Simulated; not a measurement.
LiNbO₃ in space group R3c (No. 161; Li on 6a, Nb on 6a, O on 18b) under volume change, DFT-HSE06 with PAW potentials, shape and atoms relaxed at each volume.

| V (Å³/atom) | E − E(relaxed) (meV/atom) | P (GPa) | gap on the k-mesh (eV) |
|---|---|---|---|
| 9.581 | 37.1 | 13.76 | 5.27 |
| 9.897 | 15.5 | 8.39 | 5.21 |
| 10.213 | 3.6 | 3.79 | 5.17 |
| 10.529 | 0.0 | -0.02 | 5.14 |
| 10.845 | 3.2 | -3.10 | 5.11 |
| 11.161 | 11.7 | -5.46 | 5.11 |
| 11.476 | 24.1 | -7.01 | 5.09 |

Question: What does a third-order Birch–Murnaghan fit give for V₀, B₀ and B′?

Answer: V₀ = 10.53 Å³/atom, B₀ = 110 GPa, B′ = 6.3.

Question: How does the gap respond to pressure near equilibrium?

Answer: dE_g/d ln V ≈ -1.0 eV, so dE_g/dP = −(dE_g/d ln V)/B₀ ≈ 8.8 meV/GPa (for the gap sampled on this mesh).

The HSE06 relaxation kept the symmetry of its start. The run is not spin-polarised. Scalar-relativistic: spin–orbit coupling is off unless named, which matters more the heavier the elements.

Potentials: the later of the program's two PAW sets.
